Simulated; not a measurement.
Problem. Each is relaxed and computed with DFT-r²SCAN with PAW potentials. Which is the only metal?
A) GaGeTe, R-3m (Ga on 6c, Ge on 6c, Te on 6c)
B) GeRh, P2_13 (Ge on 4a, Rh on 4a)
C) SiGe, Pmma (Si on 2e, Ge on 2f)
D) BaAlGeH, P3m1 (Ba on 1b, Al on 1a, Ge on 1c, H on 1a)

Solution. B, GeRh, P2_13 (Ge on 4a, Rh on 4a). GeRh: metal; SiGe: gap 0.58 eV (indirect); BaAlGeH: gap 1.02 eV (indirect); GaGeTe: gap 0.60 eV (direct). Typed or built starts, not in the databases checked: SiGe, Pmma (Si on 2e, Ge on 2f). Standing as an ambient phase not checked: GeRh, P2_13 (Ge on 4a, Rh on 4a); BaAlGeH, P3m1 (Ba on 1b, Al on 1a, Ge on 1c, H on 1a); GaGeTe, R-3m (Ga on 6c, Ge on 6c, Te on 6c). Weakly bound layers, chains or molecules computed without a dispersion correction, so cells and soft constants are ill determined: GaGeTe, R-3m (Ga on 6c, Ge on 6c, Te on 6c). All cells were relaxed under the symmetry of their starts (and spin orders); stability against distortions was not tested throughout. Rows with no word on spin ran without spin polarisation. Spin–orbit coupling is left out wherever it is not named.

Potentials: the later of the program's two PAW sets.
